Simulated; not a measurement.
ScPd3N (anti-perovskite, Pm-3m) under volume change, r²SCAN in a plane-wave PAW code, scaled uniformly.

```csv
V (Å³/atom),E − E(relaxed) (meV/atom),P (GPa)
13.295,76.5,20.42
13.734,31.9,12.39
14.172,7.5,5.65
14.610,0.0,0.00
15.049,6.7,-4.74
15.487,25.2,-8.70
15.925,53.7,-12.03
```

Problem. What does a third-order Birch–Murnaghan fit give for V₀, B₀ and B′?

Solution. V₀ = 14.61 Å³/atom, B₀ = 172 GPa, B′ = 4.9.

The start of the workflow was typed in or built on a structure type; neither database checked (COD, Materials Project) lists it. Its standing as an ambient phase is unchecked. The r²SCAN relaxation kept the symmetry of its start; whether a distortion lowers the energy is not shown. The run is not spin-polarised.

Potentials: the earlier of the program's two PAW sets. The files were generated under PBE; for other functionals the program regenerates the frozen cores, and for LDA and PBEsol the local potential too.
